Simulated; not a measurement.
PbO$_{2}$:
Space group P4₂/mnm (No. 136); a = 5.081 Å, b = 5.081 Å, c = 3.444 Å, α = 90.00°, β = 90.00°, γ = 90.00°

```tsv
atom	site	symmetry	x	y	z
Pb	2a	m.mm	0.0000	0.0000	0.0000
O	4f	m.2m	0.3080	0.3080	0.0000
```

Relaxed with PBE.

### Question
Decompose the optical modes at the zone centre into irreducible representations, and say which are infrared and Raman allowed.

### Answer
Point group 4/mmm: Γ_opt = A1g + A2g + A2u + B1g + 2B1u + B2g + Eg + 3Eu. Infrared: A2u, Eu. Raman: A1g, B1g, B2g, Eg.

### Question
Assign frequencies (DFPT, PBE in a plane-wave PAW code).

### Answer
B1g 40, B1u 84, Eu 132, Eu 162, A2g 249, Eg 348, A2u 354, B1u 436, Eu 446, A1g 477, B2g 578 cm⁻¹.

Subscripts of B labels follow the axes of the standard setting.

Space group P4_2/mnm (rutile). The cell was relaxed with PBE under the symmetry of its start; of distortions, only those at the zone centre were tested. As this level gives no gap, phonon frequencies hold no LO–TO term and depend on the k-mesh and smearing (Fermi–Dirac, 0.1 eV here). Spin–orbit coupling is left out wherever it is not named.

Potentials: the later of the program's two PAW sets.
